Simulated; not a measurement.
Consider the following.

Ca4Bi2O:
```
CELL_PARAMETERS angstrom
     -2.36859     2.36859     8.28006
      2.36859    -2.36859     8.28006
      2.36859     2.36859    -8.28006
ATOMIC_POSITIONS crystal
  Ca 0.33658 0.33658 0.00000
  Ca 0.66342 0.66342 0.00000
  Ca 0.50000 0.00000 0.50000
  Ca 0.00000 0.50000 0.50000
  Bi 0.14051 0.14051 0.00000
  Bi 0.85949 0.85949 0.00000
  O  0.50000 0.50000 0.00000
```

This is the HSE06-relaxed structure.

Q: All from DFT-HSE06 with PAW potentials, unless another level is named. Estimate the smallest direct gap on the standard path.

A: 1.78 eV.

Q: Next, the band gap?

A: 1.45 eV (indirect).

Q: Predict the valence-band maximum.

A: at Γ.

Q: What about the conduction-band minimum?

A: at M.

Space group I4/mmm. The workflow started from a Materials Project entry (that database holds measured and hypothetical structures alike); the Crystallography Open Database copy checked does not list it. Whether it is the stable phase at ambient conditions was not checked. Symmetry was held in the HSE06 relaxation; its stability against distortions is not shown here. The hybrid was solved on a coarse mesh, a few widely spaced points along the path (so the smallest direct gap there may be somewhat lower between them) and, where they were found, the r²SCAN edge points; its band edges are the extreme levels among these. Spin–orbit coupling is left out wherever it is not named.

Potentials: the later of the program's two PAW sets.
